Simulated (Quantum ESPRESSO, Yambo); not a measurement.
A free-standing WS$_{2}$ monolayer (symmetry P-6m2, slab cell 16.1 Å high). The layer was cut from Materials Project entry mp-224 and relaxed with PBE+D3(BJ) in a cell 16.1 Å high, with the Coulomb interaction truncated along z. Chain: PBE (pw.x of Quantum ESPRESSO, ONCV potentials, no spin-orbit coupling); G0W0 in Yambo (6×6×1 Γ-centred k mesh, bands 2 to 95 and a 6 Ry block in the screening, 95 bands in G with the Bruneval-Gonze terminator, plasmon pole fitted at 27.2 eV, slab-truncated Coulomb interaction, stochastic integration of W near q = 0); BSE (18×18×1 mesh, 6 valence and 5 conduction bands, static screening with 38 bands and a 3 Ry block, scissor 0.91 eV, Tamm-Dancoff, stochastic integration of W near q = 0).

The PBE gap (dense path) is 1.92 eV and the PBE gap K → K on the GW mesh is 1.92 eV. The PBE smallest direct gap on the GW mesh, at K is 1.92 eV, the G0W0 direct gap at that point is 2.83 eV and the G0W0 correction to the gap K → K comes out as 0.91 eV. The lowest exciton comes out as no binding energy given (see below). The RPA in-plane polarisability along x is 6.20 Å (24×24×1 mesh, PBE bands).

Rough cost of the Yambo steps against G0W0 for 6 states: BSE about 3×, one RPA spectrum about 1/4.

Convergence of the G0W0 settings was not tested. The BSE states are vertical excitations (zero momentum). Convergence of the RPA response with its 24×24×1 mesh was not tested. The lowest state covers only about 3 of the 324 k points, and no second mesh confirms it, so this run can't vouch for its energy or binding.

Spin-orbit coupling is left out, which matters for elements this heavy: edges can move by tenths of an eV.
